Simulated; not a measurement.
Values for one crystal, relaxed and computed with DFT-PBEsol with PAW potentials; other levels are named.

Volume per atom: 25.54 Å³
Band gap: 1.06 eV (direct)
Hill bulk and shear moduli: 55.5 and 25.7 GPa
Valence-band maximum: at Γ
Elastic constants (relaxed ions, GPa): C11 = 97.3, C12 = 26.5, C13 = 44.3, C33 = 75.3, C44 = 33.9, C66 = 17.0
Bulk modulus (Birch–Murnaghan fit): 55.5 GPa
Young's modulus: 66.7 GPa

Question: Which of these materials gives this?
A) ZnSnN2, R-3m (Zn on 3a, Sn on 3b, N on 6c)
B) MgS, rock salt
C) ZnIn2O4, I-4 (In on 2b, In on 2d, Zn on 2a, O on 8g)
D) Zn4Te3S, P-4m2 (Pearson symbol tP8)

Answer: D, Zn4Te3S, P-4m2 (Pearson symbol tP8)

The start of the workflow was typed in or built on a structure type; neither database checked (COD, Materials Project) lists it. Its standing as an ambient phase is unchecked. Symmetry was held in the PBEsol relaxation; whether a distortion lowers the energy is not shown. Spin–orbit coupling is left out wherever it is not named.

Potentials: the earlier of the program's two PAW sets. The files were generated under PBE; for other functionals the program regenerates the frozen cores, and for LDA and PBEsol the local potential too.
